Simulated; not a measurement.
Values for one crystal, relaxed and computed with plane-wave PAW LDA; other levels are named.

```yaml
volume_per_atom: 18.58 Å³
band_gap: 2.19 eV (direct)
Pressure derivative B′: 4.4
zero_point_energy: 41.1 meV/atom
Elastic constants (relaxed ions, GPa): C11 = 137, C12 = 65.6, C13 = 51.0, C33 = 164, C44 = 30.5
Hole effective mass, band 1 of 2 at the edge: 1.5 along x, 1.5 along z (mₑ)
hill_bulk_and_shear_moduli: 86.0 and 36.7 GPa
```

Problem. Which compound is it?
(A) ZnS, wurtzite
(B) BeS, Pnma (Be on 4c, S on 4c)
(C) SnS, Pnma (Sn on 4c, S on 4c)
(D) GaAs, wurtzite

Solution. A, ZnS, wurtzite

Space group P6_3mc (wurtzite). Symmetry was held in the LDA relaxation.

Potentials: the earlier of the program's two PAW sets. The files were generated under PBE; for other functionals the program regenerates the frozen cores, and for LDA and PBEsol the local potential too.
